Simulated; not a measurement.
W$_{2}$H$_{2}$NO$_{2}$:
```
CELL_PARAMETERS angstrom
      3.01089     0.00000     0.00000
     -1.50545     2.60751     0.00000
      0.00000     0.00000    41.00000
ATOMIC_POSITIONS crystal
  H  0.00000 0.00000 0.41078
  O  0.00000 0.00000 0.43481
  W  0.66667 0.33333 0.47083
  N  0.00000 0.00000 0.50000
  W  0.33333 0.66667 0.52917
  O  0.00000 0.00000 0.56519
  H  0.00000 0.00000 0.58922
```
The layer is periodic in x and y and isolated along z.

In-plane strain on the PBE-relaxed layer, atoms relaxed; PBE in a plane-wave PAW code. Strained cells keep their symmetry and size, so buckling under compression is not allowed; words on stability below refer to the unstrained layer.

```tsv
strain x / y (%)	ΔE (meV/atom)	tension xx (N/m)	tension yy (N/m)	thickness (Å)	work function (eV)
-2 / -2	[?]	[?]	[?]	[?]	[?]
-1 / 0	[?]	[?]	[?]	[?]	[?]
0 / 0	0.0	0.00	0.00	7.32	2.24
1 / 0	0.6	1.72	0.53	7.29	2.17
2 / 2	6.6	4.68	4.68	7.23	2.06
```

### Question
Complete the blanks.

### Answer

- -1 / 0, ΔE (meV/atom): 0.6
- -1 / 0, tension xx (N/m): -1.88
- -1 / 0, tension yy (N/m): -0.60
- -1 / 0, thickness (Å): 7.34
- -1 / 0, work function (eV): 2.30
- -2 / -2, ΔE (meV/atom): 6.6
- -2 / -2, tension xx (N/m): -4.42
- -2 / -2, tension yy (N/m): -4.42
- -2 / -2, thickness (Å): 7.43
- -2 / -2, work function (eV): 2.51

Space group P-3m1 (M2XT2 MXene (hcp sites)-type). The layer was typed in or built on a layer type; whether it exists free-standing was not checked. The PBE relaxation kept the symmetry of its start; phonons show weakly imaginary modes. The workflow began spin-polarised and lost its moments. No Hubbard U is applied. Scalar-relativistic: spin–orbit coupling is off unless named, which matters more the heavier the elements.

Potentials: the later of the program's two PAW sets.
